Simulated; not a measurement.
Al6NiPt5: balancing the decomposition

All numbers below come from DFT PBE, scalar-relativistic, plane waves, PAW. Settings: cutoff 420 eV, Γ-centred meshes spaced at most about 0.3 Å⁻¹, and about 0.25 Å⁻¹ or finer for metals (2π included), Gaussian smearing. No spin polarisation.

Energies over the elements count from the elements' standard structures at the same level, with no fitted energy shifts.

Temperature and zero-point effects are left out. These runs have no spin–orbit coupling, which can matter for Pt.

A trial structure of Al6NiPt5 (reached from: Ni/Pt ordered on a cell of AlNi; relaxed: space group P4/mmm (No. 123), a = 4.171 Å, c = 9.989 Å) has a formation energy of -0.884 eV/atom. At its composition the lowest mixture among the elements and 21 reference phases computed alike (others may be missing) consists of these:

| phase | source | ΔE_f (eV/atom) |
| --- | --- | --- |
| AlNi (P4/mmm) | Materials Project | -0.653 |
| AlPt (P2_13) | Materials Project | -1.033 |

Task: Write the balanced decomposition and find its energy per atom, per formula unit and per mole of formula units.

Result: Balancing Al, Ni and Pt gives Al6NiPt5 → AlNi + 5 AlPt. The left side holds 12 atoms, and the products take 2/12 (AlNi) and 10/12 (AlPt) of them. The mixture therefore lies at 2/12 × (-0.653) + 10/12 × (-1.033) = -0.970 eV/atom. The reaction energy is -0.970 − (-0.884) = -0.086 eV/atom. Times 12 atoms that is -1.032 eV per Al6NiPt5, and times 96.485 it is -100 kJ per mole of Al6NiPt5. Decomposition is downhill, so the trial structure is unstable against this mixture.
